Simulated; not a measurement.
Input file for the program:

Input:
```yaml
crystal:
  lattice:
    - [6.116781668, 0.0, 0.0]
    - [0.0, 3.6313539454, 0.0]
    - [0.0, 0.0, 6.3847036911]
  atoms:
    - { symbol: Ga, position: [0.6783557192, 0.25, 0.0741388995] }
    - { symbol: Ga, position: [0.3216442808, 0.75, 0.9258611005] }
    - { symbol: Ga, position: [0.8216442808, 0.75, 0.5741388995] }
    - { symbol: Ga, position: [0.1783557192, 0.25, 0.4258611005] }
    - { symbol: Au, position: [0.5044166371, 0.25, 0.6883481813] }
    - { symbol: Au, position: [0.4955833629, 0.75, 0.3116518187] }
    - { symbol: Au, position: [0.9955833629, 0.75, 0.1883481813] }
    - { symbol: Au, position: [0.0044166371, 0.25, 0.8116518187] }
kpoints:
  mp_grid: { grid: [7, 11, 7] }
hamiltonian:
  xc: r2scan
  pseudopotentials: { kind: paw }
scf:
  occupations: { method: gaussian, width: 0.1 }
relax:
  f_tol: 0.01
  max_steps: 60
  cell: { stress_tol: 0.015 }
output: { eigenvalues: true }
```

Output (shortened):

```
Pseudopotential: Ga, paw, valence charge 13
Pseudopotential: Au, paw, valence charge 19
Functional definition: r2SCAN
Crystal: 8 atoms, lattice volume = 141.818 Å³
Basis set: ecut = 500 eV, 3593 PW (Γ), exchange–correlation on 180×108×192 points (64 copies of the dense FFT grid, shifted against one another)
Bands: 77, of which v1, the nominal top of the filled ones, is band 64 counted from 1 (63 counted from 0)
Symmetry: 8 space group operations
Space group: Pnma (ITA 62), of the structure as read, at distance tolerance 5.2e-5 Å
k-points: 96 of 539
SCF 1 converged in 8 iterations: F = -67816.847445 eV  dr2 = 5.08e-8
relax step   1: F+E_penalty+E_count = -67816.84744502 eV  Δ(F+E_penalty+E_count) = +0.000e0 eV  max|allowed force component| = 1.243e-2 eV/Å  Δτ_max = 0.0000 Å  P = +0.009 GPa  Ω = 141.818 Å³  (8 SCF iters, dr2 threshold 1.00e-7 eV, accepted)
Crystal: 8 atoms, lattice volume = 141.803 Å³
Basis set: ecut = 500 eV, 3581 PW (Γ), exchange–correlation on 180×108×192 points (64 copies of the dense FFT grid, shifted against one another)
SCF 2 converged in 8 iterations: F = -67816.852070 eV  dr2 = 3.30e-7
relax step   2: F+E_penalty+E_count = -67816.85206960 eV  Δ(F+E_penalty+E_count) = -4.625e-3 eV  max|allowed force component| = 5.108e-2 eV/Å  Δτ_max = 0.0102 Å  P = +0.090 GPa  Ω = 141.803 Å³  energy of the carried Pulay correction = +6.992e-6 eV  (8 SCF …
Crystal: 8 atoms, lattice volume = 142.053 Å³
SCF 3 converged in 7 iterations: F = -67816.852746 eV  dr2 = 1.04e-7
relax step   3: F+E_penalty+E_count = -67816.85274610 eV  Δ(F+E_penalty+E_count) = -6.765e-4 eV  max|allowed force component| = 1.334e-2 eV/Å  Δτ_max = 0.0054 Å  P = -0.087 GPa  Ω = 142.053 Å³  energy of the carried Pulay correction = -1.089e-4 eV  (7 SCF …
Crystal: 8 atoms, lattice volume = 141.931 Å³
SCF 4 converged in 6 iterations: F = -67816.852983 eV  dr2 = 9.41e-9
relax step   4: F+E_penalty+E_count = -67816.85298313 eV  Δ(F+E_penalty+E_count) = -2.370e-4 eV  max|allowed force component| = 6.227e-3 eV/Å  Δτ_max = 0.0021 Å  P = +0.012 GPa  Ω = 141.931 Å³  energy of the carried Pulay correction = -5.223e-5 eV  (6 SCF …
Crystal: 8 atoms, lattice volume = 142.048 Å³
SCF 5 converged in 8 iterations: F = -67816.852983 eV  dr2 = 9.85e-10
relax step   5: F+E_penalty+E_count = -67816.85298283 eV  Δ(F+E_penalty+E_count) = +2.969e-7 eV  max|allowed force component| = 3.984e-3 eV/Å  Δτ_max = 0.0032 Å  P = -0.058 GPa  Ω = 142.048 Å³  energy of the carried Pulay correction = -1.065e-4 eV  (8 SCF …
Crystal: 8 atoms, lattice volume = 141.978 Å³
SCF 6 converged in 5 iterations: F = -67816.853032 eV  dr2 = 6.63e-9
relax step   6: F+E_penalty+E_count = -67816.85303193 eV  Δ(F+E_penalty+E_count) = -4.911e-5 eV  max|allowed force component| = 1.859e-4 eV/Å  Δτ_max = 0.0005 Å  P = +0.002 GPa  Ω = 141.978 Å³  energy of the carried Pulay correction = -7.426e-5 eV  (5 SCF …
Crystal: 8 atoms, lattice volume = 141.978 Å³
SCF 7 converged in 8 iterations: F = -67816.853137 eV  dr2 = 8.94e-13
relax step   7: F+E_penalty+E_count = -67816.85313699 eV  Δ(F+E_penalty+E_count) = -1.051e-4 eV  max|allowed force component| = 1.925e-4 eV/Å  Δτ_max = 0.0000 Å  P = +0.003 GPa  Ω = 141.978 Å³  stress off target by 5.75e-3 GPa  SCF on the basis re-selected at …
SCF converged after 8 iterations
Free energy (F): -67816.853137 eV
Harris-Foulkes:  -67816.853137 eV  (|F-HF|=2.91e-11)
Internal energy: -67816.845087 eV  (E = F + TS)
E sigma→0 (E₀):  -67816.849112 eV
Entropy (-TS):   -0.008050 eV (-1.006 meV/atom)
Fermi energy:    15.329717 eV
--- Per-component energies (eV) ---
  E_band       = -1271.577945
  E_kinetic    = 2877.884630
  E_local      = -14971.788016  (includes V_loc(G=0)·N_el)
  E_nonlocal   = 1998.631757
  E_hartree    = 6693.105510
  E_xc         = -1124.570196
  E_vxc        = -1471.897862  (∫ρ·V_xc dr)
  E_paw        = -46932.096563  (= ΣΔE_a)
  E_vpaw       = -3189.016019  (= ΣTr[D̂ρ^β])
  E_aug_tail   = 0.002623  (compensation charges beyond the density's cutoff)
  E_vtau       = 98.393894  (kinetic-family band-sum trace: ∫τ·v_τ [+ j·A + Jᵃ·Aᵃ] dr)
  E_ewald      = -16354.697257
  E_core_change = -3.317574  (= ΣΔE_core)
  E_smearing   = -0.008050  (= −TS)
  E_closure    = 0.000000  (closes the sum)
  Σ components = -67816.853137   (vs F -67816.853137, Δ=0.00e0)
--- Forces (eV/Å), atoms counted from 1 ---
  atom   1  Ga     0.00000445     0.00000000    -0.00004889
  atom   2  Ga    -0.00000445     0.00000000     0.00004889
  atom   3  Ga    -0.00000445     0.00000000    -0.00004889
  atom   4  Ga     0.00000445     0.00000000     0.00004889
  atom   5  Au    -0.00009162     0.00000000    -0.00019253
  atom   6  Au     0.00009162     0.00000000     0.00019253
  atom   7  Au     0.00009162     0.00000000    -0.00019253
  atom   8  Au    -0.00009162     0.00000000     0.00019253
  max |Σ_I F_I| component: 0.00e0 eV/Å
--- Stress (GPa, compression-positive) ---
        0.005750       0.000000       0.000000
        0.000000       0.005612       0.000000
        0.000000       0.000000      -0.003824
  P = ⅓ Tr σ = 0.0025 GPa (0.025 kbar)
--- Band table (eV; the first three rows and the last of 96) ---
  k-point 0: bands = ["-93.4623", "-93.4613", "-93.4599", "-93.4589", "-44.3441", "-44.3428", "-44.3057", "-44.2961", "-44.2954", "-44.2937", "-44.2831", "-44.2798", "-44.2650", "-44.2584", "-44.2578", "-44.2545", "-0.5000", "-0.4972", "-0.4939", "-0.4856", …
  k-point 1: bands = ["-93.4622", "-93.4614", "-93.4598", "-93.4589", "-44.3439", "-44.3428", "-44.3053", "-44.2973", "-44.2948", "-44.2937", "-44.2829", "-44.2799", "-44.2646", "-44.2587", "-44.2577", "-44.2547", "-0.4983", "-0.4965", "-0.4933", "-0.4854", …
  k-point 2: bands = ["-93.4621", "-93.4616", "-93.4596", "-93.4590", "-44.3436", "-44.3428", "-44.3044", "-44.2991", "-44.2943", "-44.2939", "-44.2825", "-44.2804", "-44.2636", "-44.2595", "-44.2572", "-44.2551", "-0.4946", "-0.4938", "-0.4920", "-0.4853", …
  k-point 95: bands = ["-93.4607", "-93.4607", "-93.4603", "-93.4603", "-44.3305", "-44.3305", "-44.3253", "-44.3253", "-44.2841", "-44.2838", "-44.2761", "-44.2759", "-44.2671", "-44.2671", "-44.2649", "-44.2648", "-0.4914", "-0.4906", "-0.4793", "-0.4783", …
--- Relaxed structure (6 steps of the walk, 6 accepted, 1 SCFs on fresh bases) ---
  F+E_penalty+E_count = -67816.85313699 eV   max|allowed force component| = 1.925e-4 eV/Å   (the final SCF, on the basis selected at the relaxed cell)
  cell:  # Å, volume = 141.9781 Å³
    - [6.1463916957381795, 0.0, 0.0]
    - [0.0, 3.6593969720182993, 0.0]
    - [0.0, 0.0, 6.312359170864219]
  atoms:
    - { symbol: Ga, position: [0.6788120458798478, 0.25, 0.0765419112459415] }
    - { symbol: Ga, position: [0.3211879541201523, 0.75, 0.9234580887540585] }
    - { symbol: Ga, position: [0.8211879541201522, 0.75, 0.5765419112459413] }
    - { symbol: Ga, position: [0.17881204587984778, 0.25, 0.42345808875405855] }
    - { symbol: Au, position: [0.5052513528699035, 0.25, 0.6880634545701804] }
    - { symbol: Au, position: [0.4947486471300965, 0.75, 0.31193654542981963] }
    - { symbol: Au, position: [0.9947486471300968, 0.75, 0.1880634545701804] }
    - { symbol: Au, position: [0.005251352869903491, 0.25, 0.8119365454298196] }
```

Cost: about 17 core-minutes (a rough figure) on shared cores.

The workflow started from a Materials Project entry (that database holds measured and hypothetical structures alike); the Crystallography Open Database files this formula in space group No. 62, but the cells were not matched. Its standing as an ambient phase is unchecked. Symmetry was held in the r²SCAN relaxation; its stability against distortions is not shown here. Spin–orbit coupling is left out wherever it is not named.

Potentials: the later of the program's two PAW sets.

The program is a plane-wave DFT code.
